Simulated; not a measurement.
A run. Input:

Input:
```yaml
crystal:
  lattice:
    - [6.9953010795, 0.0, 0.0]
    - [-3.4976505397, 6.0581084419, 0.0]
    - [0.0, 0.0, 7.19226]
  atoms:
    - { symbol: Sc, position: [0.0, 0.666667, 0.0] }
    - { symbol: Si, position: [0.0, 0.333333, 0.25] }
    - { symbol: Sc, position: [0.666667, 0.0, 0.0] }
    - { symbol: Si, position: [0.0, 0.0, 0.25] }
    - { symbol: Si, position: [0.666667, 0.666667, 0.25] }
    - { symbol: Sc, position: [0.333333, 0.333333, 0.0] }
    - { symbol: Si, position: [0.6666666667, 0.3333333333, 0.25] }
    - { symbol: Si, position: [0.333333, 0.0, 0.25] }
    - { symbol: Sc, position: [0.0, 0.666667, 0.5] }
    - { symbol: Si, position: [0.3333333333, 0.6666666667, 0.75] }
    - { symbol: Si, position: [0.0, 0.333333, 0.75] }
    - { symbol: Sc, position: [0.666667, 0.0, 0.5] }
    - { symbol: Si, position: [0.0, 0.0, 0.75] }
    - { symbol: Si, position: [0.666667, 0.666667, 0.75] }
    - { symbol: Sc, position: [0.333333, 0.333333, 0.5] }
    - { symbol: Si, position: [0.333333, 0.0, 0.75] }
kpoints:
  mp_grid: { grid: [4, 4, 4] }
basis: { xc_grid: 2 }
hamiltonian:
  xc: pbe
  pseudopotentials: { paw: { folder: ./paw }, kind: paw }
scf:
  occupations: { method: gaussian, width: 0.05 }
relax:
  f_tol: 0.02
  max_steps: 150
  cell: {}
output: { eigenvalues: true }
```

Output (shortened):

```
Pseudopotential: Sc, paw, valence charge 11
Pseudopotential: Si, paw, valence charge 4
Functional definition: PBE
Crystal: 16 atoms, lattice volume = 304.796 Å³
Basis set: ecut = 420 eV, 6007 PW (Γ), exchange–correlation on 96×96×100 points (8 copies of the dense FFT grid, shifted against one another)
Bands: 69, of which v1, the nominal top of the filled ones, is band 53 counted from 1 (52 counted from 0)
Symmetry: 12 space group operations
Space group: P-62c (ITA 190), of the structure as read, at distance tolerance 6.7e-5 Å
k-points: 12 of 64 (time reversal used)
SCF 1 converged in 8 iterations: F = -19180.212119 eV  dr2 = 3.05e-8
relax step   1: F+E_penalty+E_count = -19180.21211906 eV  Δ(F+E_penalty+E_count) = +0.000e0 eV  max|allowed force component| = 9.746e-1 eV/Å  Δτ_max = 0.0000 Å  P = -4.813 GPa  Ω = 304.796 Å³  (8 SCF iters, dr2 threshold 1.00e-7 eV, accepted)
Crystal: 16 atoms, lattice volume = 274.827 Å³
Basis set: ecut = 420 eV, 5375 PW (Γ), exchange–correlation on 96×96×100 points (8 copies of the dense FFT grid, shifted against one another)
SCF 2 converged in 6 iterations: F = -19181.627373 eV  dr2 = 7.40e-7
relax step   2: F+E_penalty+E_count = -19181.62737320 eV  Δ(F+E_penalty+E_count) = -1.415e0 eV  max|allowed force component| = 6.296e-1 eV/Å  Δτ_max = 0.1971 Å  P = +2.017 GPa  Ω = 274.827 Å³  energy of the carried Pulay correction = +8.059e-4 eV  (6 SCF …
Crystal: 16 atoms, lattice volume = 274.129 Å³
Basis set: ecut = 420 eV, 5341 PW (Γ), exchange–correlation on 96×96×100 points (8 copies of the dense FFT grid, shifted against one another)
SCF 3 converged in 6 iterations: F = -19182.490240 eV  dr2 = 4.52e-7
relax step   3: F+E_penalty+E_count = -19182.49024013 eV  Δ(F+E_penalty+E_count) = -8.629e-1 eV  max|allowed force component| = 5.690e-1 eV/Å  Δτ_max = 0.1223 Å  P = +1.506 GPa  Ω = 274.129 Å³  energy of the carried Pulay correction = +8.257e-4 eV  (6 SCF …
Crystal: 16 atoms, lattice volume = 275.871 Å³
Basis set: ecut = 420 eV, 5413 PW (Γ), exchange–correlation on 96×96×100 points (8 copies of the dense FFT grid, shifted against one another)
SCF 4 converged in 6 iterations: F = -19182.962024 eV  dr2 = 5.86e-7
relax step   4: F+E_penalty+E_count = -19182.96202425 eV  Δ(F+E_penalty+E_count) = -4.718e-1 eV  max|allowed force component| = 4.616e-2 eV/Å  Δτ_max = 0.1947 Å  P = -0.936 GPa  Ω = 275.871 Å³  energy of the carried Pulay correction = +7.764e-4 eV  (6 SCF …
Crystal: 16 atoms, lattice volume = 266.904 Å³
Basis set: ecut = 420 eV, 5247 PW (Γ), exchange–correlation on 96×96×100 points (8 copies of the dense FFT grid, shifted against one another)
SCF 5 converged in 6 iterations: F = -19182.854065 eV  dr2 = 6.31e-8
relax step   5: F+E_penalty+E_count = -19182.85406500 eV  Δ(F+E_penalty+E_count) = +1.080e-1 eV  max|allowed force component| = 1.004e-1 eV/Å  Δτ_max = 0.0692 Å  P = +2.372 GPa  Ω = 266.904 Å³  energy of the carried Pulay correction = +1.033e-3 eV  (6 SCF …
Crystal: 16 atoms, lattice volume = 273.524 Å³
Basis set: ecut = 420 eV, 5367 PW (Γ), exchange–correlation on 96×96×100 points (8 copies of the dense FFT grid, shifted against one another)
SCF 6 converged in 8 iterations: F = -19182.998251 eV  dr2 = 1.29e-10
relax step   6: F+E_penalty+E_count = -19182.99825054 eV  Δ(F+E_penalty+E_count) = -3.623e-2 eV  max|allowed force component| = 3.089e-2 eV/Å  Δτ_max = 0.0134 Å  P = -0.084 GPa  Ω = 273.524 Å³  energy of the carried Pulay correction = +8.428e-4 eV  (8 SCF iters, accepted)
Crystal: 16 atoms, lattice volume = 273.162 Å³
Basis set: ecut = 420 eV, 5343 PW (Γ), exchange–correlation on 96×96×100 points (8 copies of the dense FFT grid, shifted against one another)
SCF 7 converged in 5 iterations: F = -19182.999079 eV  dr2 = 8.78e-9
relax step   7: F+E_penalty+E_count = -19182.99907868 eV  Δ(F+E_penalty+E_count) = -8.281e-4 eV  max|allowed force component| = 4.306e-3 eV/Å  Δτ_max = 0.0079 Å  P = -0.004 GPa  Ω = 273.162 Å³  energy of the carried Pulay correction = +8.531e-4 eV  (5 SCF …
Crystal: 16 atoms, lattice volume = 273.162 Å³
Basis set: ecut = 420 eV, 5343 PW (Γ), exchange–correlation on 90×90×108 points (8 copies of the dense FFT grid, shifted against one another)
SCF 8 converged in 5 iterations: F = -19182.998146 eV  dr2 = 4.72e-11
relax step   8: F+E_penalty+E_count = -19182.99814571 eV  Δ(F+E_penalty+E_count) = +9.330e-4 eV  max|allowed force component| = 4.341e-3 eV/Å  Δτ_max = 0.0000 Å  P = +0.003 GPa  Ω = 273.162 Å³  stress off target by 8.65e-3 GPa  SCF on the basis re-selected at …
SCF converged after 5 iterations
Stability not checked: this state was not tested for a lower state beside it, because too few of the mixer's solves of this state at the end of the SCF gave a …
Free energy (F): -19182.998146 eV
Harris-Foulkes:  -19182.998146 eV  (|F-HF|=2.55e-11)
Internal energy: -19182.994194 eV  (E = F + TS)
E sigma→0 (E₀):  -19182.996170 eV
Entropy (-TS):   -0.003952 eV (-0.247 meV/atom)
Fermi energy:    10.488309 eV
--- Per-component energies (eV) ---
  E_band       = -742.112420
  E_kinetic    = 1672.143912
  E_local      = -5320.585036  (includes V_loc(G=0)·N_el)
  E_nonlocal   = 1077.763182
  E_hartree    = 2004.411789
  E_xc         = -1092.401252
  E_vxc        = -1127.968321  (∫ρ·V_xc dr)
  E_paw        = -11058.680610  (= ΣΔE_a)
  E_vpaw       = -1052.290615  (= ΣTr[D̂ρ^β])
  E_aug_tail   = 0.000643  (compensation charges beyond the density's cutoff)
  E_ewald      = -6465.646820
  E_smearing   = -0.003952  (= −TS)
  E_closure    = 0.000000  (closes the sum)
  Σ components = -19182.998146   (vs F -19182.998146, Δ=0.00e0)
--- Forces (eV/Å), atoms counted from 1 ---
  atom   1  Sc    -0.00018611     0.00032235     0.00000000
  atom   2  Si    -0.00410974    -0.00156317     0.00000000
  atom   3  Sc     0.00037222     0.00000000     0.00000000
  atom   4  Si     0.00000000     0.00000000     0.00000000
  atom   5  Si     0.00340861    -0.00277755     0.00000000
  atom   6  Sc    -0.00018611    -0.00032235     0.00000000
  atom   7  Si     0.00000000     0.00000000     0.00000000
  atom   8  Si     0.00070112     0.00434072     0.00000000
  atom   9  Sc    -0.00018611     0.00032235     0.00000000
  atom  10  Si     0.00000000     0.00000000     0.00000000
  atom  11  Si     0.00340861     0.00277755     0.00000000
  atom  12  Sc     0.00037222     0.00000000     0.00000000
  atom  13  Si     0.00000000     0.00000000     0.00000000
  atom  14  Si    -0.00410974     0.00156317     0.00000000
  atom  15  Sc    -0.00018611    -0.00032235     0.00000000
  atom  16  Si     0.00070112    -0.00434072     0.00000000
  max |Σ_I F_I| component: 7.34e-17 eV/Å
--- Stress (GPa, compression-positive) ---
        0.000382       0.000000       0.000000
        0.000000       0.000382       0.000000
        0.000000       0.000000       0.008652
  P = ⅓ Tr σ = 0.0031 GPa (0.031 kbar)
--- Band table (eV; the first three rows and the last of 12) ---
  k-point 0: bands = ["-38.7303", "-38.7278", "-38.7191", "-38.7191", "-38.7168", "-38.7168", "-17.5130", "-17.4817", "-17.4817", "-17.4581", "-17.4386", "-17.4386", "-17.4113", "-17.4030", "-17.3950", "-17.3950", "-17.3834", "-17.3834", "-17.3790", …
  k-point 1: bands = ["-38.7299", "-38.7281", "-38.7187", "-38.7187", "-38.7171", "-38.7171", "-17.5048", "-17.4752", "-17.4752", "-17.4659", "-17.4447", "-17.4447", "-17.4101", "-17.4042", "-17.3935", "-17.3935", "-17.3854", "-17.3854", "-17.3775", …
  k-point 2: bands = ["-38.7290", "-38.7290", "-38.7179", "-38.7179", "-38.7179", "-38.7179", "-17.4852", "-17.4852", "-17.4597", "-17.4597", "-17.4597", "-17.4597", "-17.4072", "-17.4072", "-17.3897", "-17.3897", "-17.3897", "-17.3897", "-17.3736", …
  k-point 11: bands = ["-38.7242", "-38.7242", "-38.7206", "-38.7206", "-38.7201", "-38.7201", "-17.4743", "-17.4743", "-17.4657", "-17.4657", "-17.4649", "-17.4649", "-17.4166", "-17.4166", "-17.3976", "-17.3976", "-17.3672", "-17.3672", "-17.3439", …
--- Relaxed structure (7 steps of the walk, 6 accepted, 1 SCFs on fresh bases) ---
  F+E_penalty+E_count = -19182.99814571 eV   max|allowed force component| = 4.341e-3 eV/Å   (the final SCF, on the basis selected at the relaxed cell)
  cell:  # Å, volume = 273.1622 Å³
    - [6.345050639652147, -2.6184044544860782e-11, 0.0]
    - [-3.1725253198033974, 5.494975042250553, 0.0]
    - [0.0, 0.0, 7.834652268876406]
  atoms:
    - { symbol: Sc, position: [-5.551115123125783e-17, 0.6721360175658331, 0.0] }
    - { symbol: Si, position: [0.07660234606010541, 0.40971123933632814, 0.24999999999999997] }
    - { symbol: Sc, position: [0.672136017565833, 1.5493034190954538e-18, 0.0] }
    - { symbol: Si, position: [1.3258536498008554e-18, 1.8612579655740276e-18, 0.24999999999999997] }
    - { symbol: Si, position: [0.5902887606636715, 0.6668911067237772, 0.24999999999999997] }
    - { symbol: Sc, position: [0.327863982434167, 0.327863982434167, 0.0] }
    - { symbol: Si, position: [0.6666666666666667, 0.33333333333333326, 0.24999999999999997] }
    - { symbol: Si, position: [0.3331088932762227, -0.0766023460601055, 0.24999999999999997] }
    - { symbol: Sc, position: [-5.551115123125783e-17, 0.6721360175658331, 0.49999999999999994] }
    - { symbol: Si, position: [0.3333333333333332, 0.6666666666666667, 0.7499999999999998] }
    - { symbol: Si, position: [-0.07660234606010558, 0.33310889327622273, 0.7499999999999998] }
    - { symbol: Sc, position: [0.672136017565833, 1.5493034190954538e-18, 0.49999999999999994] }
    - { symbol: Si, position: [1.3258536498008587e-18, 1.8612579655740303e-18, 0.7499999999999998] }
    - { symbol: Si, position: [0.6668911067237773, 0.5902887606636716, 0.7499999999999998] }
    - { symbol: Sc, position: [0.327863982434167, 0.327863982434167, 0.49999999999999994] }
    - { symbol: Si, position: [0.4097112393363282, 0.07660234606010548, 0.7499999999999998] }
```

Cost: very roughly 2.8 core-minutes on shared cores.

The start of the workflow was typed in or built on a structure type; neither database checked (COD, Materials Project) lists it. Whether it is the stable phase at ambient conditions was not checked. The PBE relaxation kept the symmetry of its start; whether a distortion lowers the energy is not shown. No spin polarisation was allowed.

Potentials: the earlier of the program's two PAW sets.

The program is a plane-wave DFT code.
